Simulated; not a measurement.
**From formation energies to a reaction energy: Ta3AlN4**

All numbers below come from DFT PBE, scalar-relativistic, plane waves, PAW. All cells share a 420 eV cutoff and Γ-centred k meshes spaced at most about 0.3 Å⁻¹ (about 0.25 or finer for metals, 2π included). No spin polarisation.

The zero of energy is the elements' standard structures at the same level (N₂ as a molecule); no fitted shifts are applied.

All energies are static (0 K, no zero-point motion). These runs have no spin–orbit coupling, which can matter for Ta.

A trial structure of Ta3AlN4 (reached from: Ta and Al ordered on rock salt sites; relaxed: space group Pmmm (No. 47), a = 2.966 Å, b = 4.354 Å, c = 6.389 Å) has a formation energy of -0.867 eV/atom. At its composition the lowest mixture among the elements and 11 reference phases computed alike (others may be missing) consists of these:

| phase | source | ΔE_f (eV/atom) |
| --- | --- | --- |
| AlN (P6_3mc) | COD | -1.368 |
| TaN (P-62m) | Materials Project | -1.164 |

Problem. Write the balanced decomposition and find its energy per atom, per formula unit and per mole of formula units.

Solution. Balancing Ta, Al and N gives Ta3AlN4 → AlN + 3 TaN. The left side holds 8 atoms, and the products take 2/8 (AlN) and 6/8 (TaN) of them. The mixture therefore lies at 2/8 × (-1.368) + 6/8 × (-1.164) = -1.215 eV/atom. The reaction energy is -1.215 − (-0.867) = -0.348 eV/atom. Times 8 atoms that is -2.784 eV per Ta3AlN4, and times 96.485 it is -269 kJ per mole of Ta3AlN4. Decomposition is downhill, so the trial structure is unstable against this mixture.
